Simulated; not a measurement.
BiTe (rock salt, Fm-3m) at seven volumes, PBEsol in a plane-wave PAW code, scaled uniformly. One row is withheld.

```tsv
V (Å³/atom)	P (GPa)
29.736	6.42
30.717	?
31.697	1.79
32.677	0.00
33.658	-1.51
34.638	-2.77
35.618	-3.84
```

Q: Fit the shown pressures and predict the withheld one.

A: P = (3/2)B₀(x^(7/2) − x^(5/2))[1 + (3/4)(B′ − 4)(x − 1)] with x = (V₀/V)^(2/3). Least squares on the six rows gives V₀ = 32.678 Å³/atom, B₀ = 54.5 GPa, B′ = 4.69. At V = 30.717, x = 1.0421 and P = 3.90 GPa. The run itself gave 3.90 GPa.

The first step of the workflow began from a Materials Project structure, measured or hypothetical; the Crystallography Open Database files this formula in space group No. 225, but the cells were not matched. Whether it is the stable phase at ambient conditions was not checked. Symmetry was held in the PBEsol relaxation; of distortions, only those at the zone centre were tested. Scalar-relativistic: spin–orbit coupling is off unless named, which matters more the heavier the elements.

Potentials: the earlier of the program's two PAW sets. The files were generated under PBE; for other functionals the program regenerates the frozen cores, and for LDA and PBEsol the local potential too.
